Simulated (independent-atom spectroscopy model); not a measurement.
# Angle-resolved photoemission from 2.2 nm Si₃N₄ on MgO

Simulated: angle-resolved photoelectron peak ratio of a uniform film on a substrate, with effective attenuation lengths from TPP-2M inelastic mean free paths (nominal band gaps) corrected for elastic scattering by the single-scattering albedo, Dirac-Hartree-Slater cross sections, magic-angle geometry in the dipole approximation. Angles are from the surface normal. Film Si₃N₄ (3.16 g/cm³) on MgO (3.58 g/cm³), photon energy 1486.7 eV, peaks N 1s (film) and Mg 1s (substrate).

Attenuation lengths: 2.27 nm for the film peak in the film, 0.551 nm for the substrate peak in the film and 0.545 nm in the substrate.

The ratio is R = R∞·[1 − exp(−d/(L_f cos θ))]/exp(−d/(L_s cos θ)), with L_f and L_s the first two lengths and R∞ = 0.6621 the ratio of the bulk signals, which holds the third.

```
emission angle (°)  film/substrate ratio
                 0                  22.3
                10                  23.9
                20                  29.9
                30                  44.9
                40                  87.4
                45                   140
                50                   258
```
